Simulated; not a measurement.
An input:

Input:
```yaml
crystal:
  lattice:
    - [3.2623060817, 0.0, 0.0]
    - [-1.6311530409, 2.8252399417, 0.0]
    - [0.0, 0.0, 13.472528349]
  atoms:
    - { symbol: Zr, position: [0.6666666667, 0.3333333333, 0.5952436718] }
    - { symbol: Zr, position: [0.3333333333, 0.6666666667, 0.4047563282] }
    - { symbol: Zr, position: [0.3333333333, 0.6666666667, 0.0952436718] }
    - { symbol: Zr, position: [0.6666666667, 0.3333333333, 0.9047563282] }
    - { symbol: Si, position: [0.6666666667, 0.3333333333, 0.25] }
    - { symbol: Si, position: [0.3333333333, 0.6666666667, 0.75] }
    - { symbol: N, position: [0.0, 0.0, 0.5] }
    - { symbol: N, position: [0.0, 0.0, 0.0] }
kpoints:
  mp_grid: { grid: [14, 14, 3] }
basis: { xc_grid: 2 }
hamiltonian:
  xc: pbe
  pseudopotentials: { paw: { folder: ./paw }, kind: paw }
scf:
  occupations: { method: gaussian, width: 0.05 }
relax:
  f_tol: 0.01
  max_steps: 60
  cell: { stress_tol: 0.015 }
output: { eigenvalues: true }
```

Question: How many symmetry operations and irreducible k-points will the run report?

Answer: 24 operations, 48 of 588 k-points.

Question: With a cutoff of 420 eV, how many plane waves at Γ?

Answer: 2469.

It took around 60 core-seconds (rough) on shared server cores.

Space group P6_3/mmc. The start of the workflow was typed in or built on a structure type; neither database checked (COD, Materials Project) lists it. Whether it is the stable phase at ambient conditions was not checked. The PBE relaxation kept the symmetry of its start; its stability against distortions is not shown here. No spin polarisation was allowed.

Potentials: the earlier of the program's two PAW sets.

The program is a plane-wave DFT code.
